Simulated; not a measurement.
Cl:
```cif
data_Cl8
_chemical_formula_sum 'Cl8'
_space_group_name_H-M_alt 'Cmce'
_space_group_IT_number 64
_space_group_name_Hall '-C 2ac 2'
_cell_length_a 7.98667
_cell_length_b 4.29337
_cell_length_c 8.33554
_cell_angle_alpha 90.000
_cell_angle_beta 90.000
_cell_angle_gamma 90.000
loop_
_atom_site_label
_atom_site_type_symbol
_atom_site_symmetry_multiplicity
_atom_site_Wyckoff_symbol
_atom_site_fract_x
_atom_site_fract_y
_atom_site_fract_z
_atom_site_occupancy
Cl1 Cl 8 f 0.00000 0.11355 0.39347 1
```
(The calculation used a cell of 4 atoms; values per cell refer to that cell.)

Relaxed at zero pressure with PBE in a plane-wave PAW code.

### Question
The volume is raised by 3 % and shape and atoms relax at that volume. What pressure results, and how do the axes share the change?

### Answer
−0.03 GPa (slight tension); a 2.5 %, b 0.5 %, c 0.0 %; the energy rises by less than 1 meV/atom. Stresses were relaxed only to within 0.05 GPa, so in so soft a crystal the split between the axes is rough.

### Question
The gap sampled on the k-mesh is 2.30 eV before. And after?

### Answer
2.32 eV.

### Question
Give the new structure.

### Answer

Space group Cmce (No. 64); a = 8.185 Å, b = 4.313 Å, c = 8.340 Å, α = β = γ = 90.00°

```
atom  site  symmetry       x       y       z
----  ----  --------  ------  ------  ------
Cl      8f       m..  0.0000  0.1133  0.3936
```

The phase is kept; no other phase was compared at this pressure.

The cell was relaxed with PBE under the symmetry of its start. The substance is a gas or liquid at ambient conditions; this is its low-temperature solid. The volume lies over 15 % above that of the usual cell of this phase: another minimum, or an error of the functional. A crystal of weakly bound molecules computed without a dispersion correction: the cell and the soft elastic constants depend strongly on that.

Potentials: the later of the program's two PAW sets.
